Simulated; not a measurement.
Consider the following.

Starting cell, Bi (A7 type, space group R-3m):

```
CELL_PARAMETERS angstrom
      2.26661     1.30863     3.88456
     -2.26661     1.30863     3.88456
      0.00000    -2.61726     3.88456
ATOMIC_POSITIONS crystal
  Bi 0.23718 0.23718 0.23718
  Bi 0.76282 0.76282 0.76282
```

In this cell atom 1 (Bi, nearest neighbour Bi at 3.091 Å; its periodic images, 4.5 Å or more away, move with it) is moved by s towards the nearest neighbour, unit vector (-0.733, 0.423, -0.532); all other atoms and the cell stay fixed.

The numbers are results of PBE-D3(BJ) (plane waves to 420 eV, PAW, scalar-relativistic), not measurements. k mesh 10×10×10 (Γ-centred), Fermi-Dirac smearing 0.05 eV. E stands for the smeared free energy. With partly filled bands, energies and forces of such displacements shift with the k mesh and the smearing. Bi was relaxed with its symmetry unable to fall. Spin-orbit coupling is left out, though Bi is heavy. The zero of ΔE is the undisplaced structure.

The scan covers s from -0.620 to 0.620 Å in 11 points.

Is the energy the same for displacements of ±0.620 Å, and if not, which side lies higher?

Not even: the positive side lies higher at ±0.620 Å. With its periodic images moving along, the atom's site symmetry in this cell is 3m.

What is the energy change at s = 0.620 Å?

1407 meV/cell.

What is the force constant k = d²E/ds² of this move at s = 0?

2.14 eV/Å².

(A displaced cell: forces are minus the slopes of the energy, force constants its curvatures, and phonons follow from these.)
